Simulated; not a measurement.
Question: Name crystals whose computed values (PBEsol in a plane-wave PAW code) fall in these windows: Θ_D (K) 540 to 680; B₀ by P(V) fit (GPa) 160 to 230; highest Γ mode, no LO–TO term (cm⁻¹) 580 to 790.

Answer: 

| crystal | Θ_D (K) | B₀ by P(V) fit (GPa) | highest Γ mode, no LO–TO term (cm⁻¹) |
|---|---|---|---|
| V2GeC, P6_3/mmc (V on 4f, Ge on 2d, C on 2a) | 602 | 198 | 701 |
Others may fit too.

Standing as an ambient phase not checked: V2GeC, P6_3/mmc (V on 4f, Ge on 2d, C on 2a). The cell was relaxed under the symmetry of its start. Rows with no word on spin ran without spin polarisation. Scalar-relativistic: spin–orbit coupling is off unless named, which matters more the heavier the elements.

Potentials: the later of the program's two PAW sets.
